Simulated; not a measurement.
## SiO2 with indium replacing Si: gradients before and after relaxing the atoms

Start: a supercell of SiO2 (quartz type, P3_121) built from an entry of the Crystallography Open Database (COD), with all atoms left at the host's positions.

Space group C2 (No. 5); a = 8.5144, b = 14.7474, c = 10.8182 Å.

| site | Wyckoff | site symmetry | x | y | z |
| --- | --- | --- | --- | --- | --- |
| In | 2b | 2 | 0.5000 | 0.3232 | 0.5000 |
| Si2 | 2a | 2 | 0.5000 | 0.3232 | 0.0000 |
| Si3 | 2b | 2 | 0.5000 | 0.9899 | 0.5000 |
| Si4 | 2a | 2 | 0.5000 | 0.9899 | 0.0000 |
| Si5 | 2b | 2 | 0.5000 | 0.6566 | 0.5000 |
| Si6 | 2a | 2 | 0.5000 | 0.6566 | 0.0000 |
| Si7 | 4c | 1 | 0.7349 | 0.0884 | 0.3333 |
| Si8 | 4c | 1 | 0.7349 | 0.0884 | 0.8333 |
| Si9 | 4c | 1 | 0.7349 | 0.7551 | 0.3333 |
| Si10 | 4c | 1 | 0.7349 | 0.7551 | 0.8333 |
| Si11 | 4c | 1 | 0.2349 | 0.9217 | 0.3333 |
| Si12 | 4c | 1 | 0.2349 | 0.9217 | 0.8333 |
| O19 | 4c | 1 | 0.7929 | 0.0203 | 0.2262 |
| O20 | 4c | 1 | 0.7929 | 0.0203 | 0.7262 |
| O21 | 4c | 1 | 0.2929 | 0.1870 | 0.2262 |
| O22 | 4c | 1 | 0.2929 | 0.1870 | 0.7262 |
| O23 | 4c | 1 | 0.2929 | 0.8536 | 0.2262 |
| O24 | 4c | 1 | 0.2929 | 0.8536 | 0.7262 |
| O25 | 4c | 1 | 0.6340 | 0.9267 | 0.5595 |
| O26 | 4c | 1 | 0.6340 | 0.9267 | 0.0595 |
| O27 | 4c | 1 | 0.1340 | 0.0934 | 0.5595 |
| O28 | 4c | 1 | 0.1340 | 0.0934 | 0.0595 |
| O29 | 4c | 1 | 0.6340 | 0.2601 | 0.5595 |
| O30 | 4c | 1 | 0.6340 | 0.2601 | 0.0595 |
| O31 | 4c | 1 | 0.5731 | 0.0530 | 0.3928 |
| O32 | 4c | 1 | 0.5731 | 0.0530 | 0.8928 |
| O33 | 4c | 1 | 0.5731 | 0.7196 | 0.3928 |
| O34 | 4c | 1 | 0.5731 | 0.7196 | 0.8928 |
| O35 | 4c | 1 | 0.5731 | 0.3863 | 0.3928 |
| O36 | 4c | 1 | 0.5731 | 0.3863 | 0.8928 |

One atom of each set is listed; the run and its k-mesh use a cell of 54 atoms with edges of 8.51, 8.51, 10.82 Å.

Method: Kohn–Sham DFT, PBE, plane waves and PAW, scalar-relativistic, 420 eV cutoff, Γ-centred 3×3×2 k-points, Fermi–Dirac smearing 0.01 eV, cell charge -1.

The largest force at the start is 24 eV/Å. Relaxing the ions at fixed cell moves them by 0.510 Å at most (atom 49, O) and 0.184 Å rms.

```
site  moved (Å)                          first shell before                           first shell after  V_zz before (10²¹ V/m²)  η before
  In      0.138                               4 O at 1.61 Å                          4 O at 1.99–2.01 Å                     2.57      0.60
 Si3      0.046                               4 O at 1.61 Å                               4 O at 1.63 Å                    -0.83      0.98
 Si4      0.054                               4 O at 1.61 Å                               4 O at 1.62 Å                     0.81      0.52
 Si5      0.013                               4 O at 1.61 Å                          4 O at 1.63–1.64 Å                     0.84      0.29
 Si6      0.104                               4 O at 1.61 Å                               4 O at 1.62 Å                     0.83      0.57
 Si8      0.082                               4 O at 1.61 Å                          4 O at 1.61–1.63 Å                     0.97      0.49
 Si9      0.200                               4 O at 1.61 Å                          4 O at 1.59–1.64 Å                    -1.69      0.70
Si10      0.045                               4 O at 1.61 Å                               4 O at 1.63 Å                     0.83      0.71
Si11      0.090                               4 O at 1.61 Å                          4 O at 1.59–1.65 Å                    -1.99      0.23
 O21      0.355                  2 Si at 1.61 Å, angle 144°             2 Si at 1.62–1.64 Å, angle 134°                     8.94      0.22
 O29      0.510  1 In at 1.61 Å, 1 Si at 1.61 Å, angle 144°  1 Si at 1.59 Å, 1 In at 1.99 Å, angle 126°                     7.21      0.17
 O34      0.079                  2 Si at 1.61 Å, angle 144°             2 Si at 1.62–1.63 Å, angle 146°                     9.09      0.19
 O35      0.390  1 Si at 1.61 Å, 1 In at 1.61 Å, angle 144°  1 Si at 1.59 Å, 1 In at 2.01 Å, angle 126°                     7.27      0.14
```

**Question.** How do the gradients change?

**Answer.** 

```
site  V_zz after  η after  change of V_zz
  In        1.90     0.70               –
 Si3       -0.70     0.75           +0.13
 Si4       -0.54     0.86               –
 Si5       -1.41     0.32               –
 Si6       -0.64     0.74               –
 Si8       -1.21     0.97               –
 Si9       -2.54     0.47           -0.85
Si10       -0.89     0.52               –
Si11       -2.89     0.27           -0.90
 O21        8.56     0.39           -0.38
 O29        6.70     0.82           -0.51
 O34        9.84     0.18           +0.75
 O35        6.77     0.85           -0.50
```

The largest change of V_zz along a kept axis is on Si11, from -1.99 to -2.89. The whole tensor moves most on O35, by 3.19 along its most changed direction. In per cent, |V_zz| changes by -15 to +50 on Si, -7 to +8 on O (all sites that start above 0.5, bar those whose gradient vanishes or changes sign or whose main axis turns by over 40°). Where |V_zz| stays above 0.1 and the axes keep their order, η moves most on O35, from 0.14 to 0.85. On Si11 V_xx and V_yy change places (or their axes turn by over 50°), so the two values of η hide a larger change. On In, Si8, Si5, Si10, Si6, Si4 the largest principal value lies along another axis in the second run, so the two V_zz can't be compared directly. The table leaves out 17 of the 30 sites, with |V_zz| up to 9.94; their tensors move by 1.67 at most along any direction. The statements above cover all sites. The host's own positions weren't relaxed first, so part of the change far from the defect can be the host's relaxation.

The defect repeats with the cell of 54 atoms, so it feels its images: sites between two images don't show the values beside a lone defect, and zeros or small values of η there can come from the images' arrangement. O and Si carry a gradient in the pure host already, so the values there aren't the defect's effect alone. A uniform background compensates the cell's charge. Without spin–orbit coupling (the program notes it for In) the gradients can shift by some per cent, and by up to a factor of two, as the program warns.
Before: The cell keeps the host's lattice, where the PBE pressure is 18 GPa (in a charged cell this depends on the convention for the mean potential). The neighbours have not yet relaxed around the defect (largest force 24 eV/Å), so the values at and beside it are those of a strained start, not of the defect in a real crystal.
After: The relaxation keeps the site symmetry 2 of the start, so the impurity can move only along its axis; a start off the site could end lower.

Of two timed runs behind this (inputs of 54 atoms), the shorter took 3.1 min of wall time and the longer 15 min, on one thread of Arm Neoverse V2. Launch command: `dft run input.yaml --threads 1 --pin off --max-ram 3072MiB --backend cpu --events-out ev --progress --plain --runs-dir out`. The machines were shared, and the program was a development build.
